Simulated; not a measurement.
Question: Each is relaxed and computed with plane-wave PAW LDA. Which is the only metal?
(A) Sb2Se3, Pnma (Pearson symbol oP20)
(B) NiSb, NiAs type
(C) NiH2O2, P-3m1 (Ni on 1a, H on 2d, O on 2d)
(D) Sb2S3, Pnma (Pearson symbol oP20)

Answer: B, NiSb, NiAs type. NiSb: metal; Sb2Se3: gap 0.71 eV (indirect); Sb2S3: gap 1.09 eV; NiH2O2: gap 0.90 eV (indirect). Spin orders computed, not proven ground states: NiH2O2, P-3m1 (Ni on 1a, H on 2d, O on 2d) antiferromagnetic. Standing as an ambient phase not checked: NiH2O2, P-3m1 (Ni on 1a, H on 2d, O on 2d). Weakly bound layers, chains or molecules computed without a dispersion correction, so cells and soft constants are ill determined: Sb2Se3, Pnma (Pearson symbol oP20); Sb2S3, Pnma (Pearson symbol oP20); NiH2O2, P-3m1 (Ni on 1a, H on 2d, O on 2d). All cells were relaxed under the symmetry of their starts (and spin orders); stability against distortions was not tested throughout. Rows with no word on spin ran without spin polarisation. No Hubbard U is applied. Scalar-relativistic: spin–orbit coupling is off unless named, which matters more the heavier the elements.

Potentials: the later of the program's two PAW sets.
